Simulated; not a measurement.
A generated cell, in the space group of a known form (sites not compared), of ZnS: F-43m (No. 216), cF8, zinc blende type; a = b = c = 5.356 Å, α = β = γ = 90.00°; S 4c (0.250, 0.250, 0.250); Zn 4a (0.000, 0.000, 0.000). Method: PBEsol (plane waves to 420 eV, PAW, scalar-relativistic). Element references, the lowest calculated here: S (Fddd), Zn (P6₃/mmc).

Total energies (eV/atom, σ → 0; comparable only within this code, potentials and settings):

```csv
phase,E (eV/atom)
ZnS (F-43m),-2083.720
S (Fddd),-884.892
Zn (P6₃/mmc),-3280.905
```

### Question
What is the formation energy of this F-43m form of ZnS from the elements?

### Answer
E_f = -2083.720 − [1 × (-3280.905) + 1 × (-884.892)] / 2 = -0.82 eV/atom (-1.6 eV per formula unit).

A lower structure of this composition may exist.

Static energies, no anion corrections, no zero-point energy. Values are rounded to 0.01 eV/atom. Not shown to be the ambient phase of their composition (a lower form may be missing, and a cell relaxed within its start's symmetry can be a saddle point): ZnS (F-43m). The compounds carry no spin polarisation.
